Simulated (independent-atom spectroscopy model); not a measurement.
Simulated ion backscattering from a thin film (Rutherford cross sections with L'Ecuyer screening, mean atomic weights, no energy loss or resonances); ideal resolution, and atoms about as light as the ion give no peak. Conditions: 3 MeV ⁷Li ions, scattering angle 170°.

Task: Which composition gives this spectrum?

| energy (keV) | relative intensity |
| --- | --- |
| 463 | 0.53 |
| 2209 | 100.0 |
| 2372 | 94.0 |

In this model the signal per atom, relative to the largest, is 0.0171 for the peak at 463, 0.638 for the peak at 2209, 1.00 for the peak at 2372.

A. Zr₁₀Sn₄O₃
B. Zr₅Sn₃O
C. Zr₁₀Sn₂O
D. Zr₂SnO

Result: B. Assignments: 463 O, 2209 Zr, 2372 Sn. Intensity over signal per atom gives O 0.53/0.0171 ≈ 31, Zr 100.0/0.638 ≈ 160, Sn 94.0/1.00 ≈ 94, in the ratio 1 : 5 : 3.
